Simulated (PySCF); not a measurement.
# Data sheet of C3H4F2O2 (SMILES FC1(F)COCO1)

**Molecular properties.** Dipole moment: 2.21 D (CAM-B3LYP/def2-TZVP, PySCF) [1]. Dipole moment: 1.99 D (PBE/def2-TZVP, PySCF) [1]. Highest occupied level: -9.94 eV (CAM-B3LYP/def2-TZVP, PySCF) [1]. Highest occupied level: -6.79 eV (PBE/def2-TZVP, PySCF) [1]. Mean static polarisability: 41.3 bohr³ (CAM-B3LYP/def2-TZVP, PySCF) [1]. Mean static polarisability: 43.4 bohr³ (PBE/def2-TZVP, PySCF) [1]. Orbital gap: 12.01 eV (CAM-B3LYP/def2-TZVP, PySCF) [1]. Orbital gap: 7.26 eV (PBE/def2-TZVP, PySCF) [1].

[1] gas phase, geometry PBE0-D3(BJ)/def2-SVP.

Each value carries the errors of the level beside it; levels differ from row to row.
